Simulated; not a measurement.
TiO₂:
```cif
data_O8Ti4
_chemical_formula_sum 'Ti4 O8'
_space_group_name_H-M_alt 'P21/c'
_space_group_IT_number 14
_space_group_name_Hall '-P 2ybc'
_cell_length_a 4.85537
_cell_length_b 4.90503
_cell_length_c 5.10475
_cell_angle_alpha 90.000
_cell_angle_beta 100.282
_cell_angle_gamma 90.000
loop_
_atom_site_label
_atom_site_type_symbol
_atom_site_symmetry_multiplicity
_atom_site_Wyckoff_symbol
_atom_site_fract_x
_atom_site_fract_y
_atom_site_fract_z
_atom_site_occupancy
Ti1 Ti 4 e 0.27563 0.05824 0.21750 1
O1 O 4 e 0.54993 0.25865 0.04431 1
O2 O 4 e 0.06068 0.31859 0.35675 1
```

Relaxed at zero pressure with PBE (plane waves, PAW).

### Question
The volume is lowered by 9 % and shape and atoms relax at that volume. What pressure results, and how do the axes share the change?

### Answer
17.5 GPa; a -3.8 %, b -0.9 %, c -5.0 %; the energy rises by 45 meV/atom.

### Question
The gap sampled on the k-mesh is 2.37 eV before. And after?

### Answer
2.22 eV.

### Question
Give the new structure.

### Answer

Space group P2₁/c (No. 14); a = 4.6722 Å, b = 4.8631 Å, c = 4.8518 Å, α = γ = 90.00°, β = 99.09°

| atom | site | symmetry | x | y | z |
|---|---|---|---|---|---|
| Ti | 4e | 1 | 0.2797 | 0.0495 | 0.2111 |
| O | 4e | 1 | 0.5637 | 0.2621 | 0.0165 |
| O | 4e | 1 | 0.0781 | 0.3567 | 0.3193 |

The phase is kept; no other phase was compared at this pressure.

Space group P2_1/c. The first step of the workflow began from a Materials Project structure, measured or hypothetical; the Crystallography Open Database files this formula in space group No. 14, but the cells were not matched. It is not the phase usual at ambient conditions (space group No. 61, 136, 141). The cell was relaxed with PBE under the symmetry of its start; its stability against distortions is not shown here. The run is not spin-polarised.

Potentials: the later of the program's two PAW sets.
